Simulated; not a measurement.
FeSi in space group P2_13 (No. 198; Fe on 4a, Si on 4a) under volume change, r²SCAN in a plane-wave PAW code, ferromagnetic, atoms relaxed at each volume in a fixed cubic cell.

| V (Å³/atom) | E − E(relaxed) (meV/atom) | P (GPa) |
|---|---|---|
| 9.895 | 74.7 | 26.78 |
| 10.221 | ? | ? |
| 10.547 | 7.3 | 7.38 |
| 10.873 | 0.0 | 0.02 |
| 11.200 | 6.3 | -5.98 |
| 11.526 | 23.6 | -10.92 |
| 11.852 | ? | ? |

Task: Some entries are withheld; supply them.

Result: 
- 11.852, E − E(relaxed) (meV/atom): 49.7
- 11.852, P (GPa): -14.43
- 10.221, E − E(relaxed) (meV/atom): 31.1
- 10.221, P (GPa): 16.28

Task: What does a third-order Birch–Murnaghan fit give for V₀, B₀ and B′?

Result: V₀ = 10.88 Å³/atom, B₀ = 218 GPa, B′ = 5.7.

The r²SCAN relaxation kept the symmetry of its start. The final state is ferromagnetic, chosen from 2 collinear starts (ferromagnetic and alternating moments) compared on an 8×8×8 mesh, not a proven ground state. No non-magnetic start was compared, though real FeSi is a narrow-gap semiconductor without magnetic order, so these values belong to the ferromagnetic state only. Other orbital occupations within this spin state were not tried.

Potentials: the later of the program's two PAW sets.
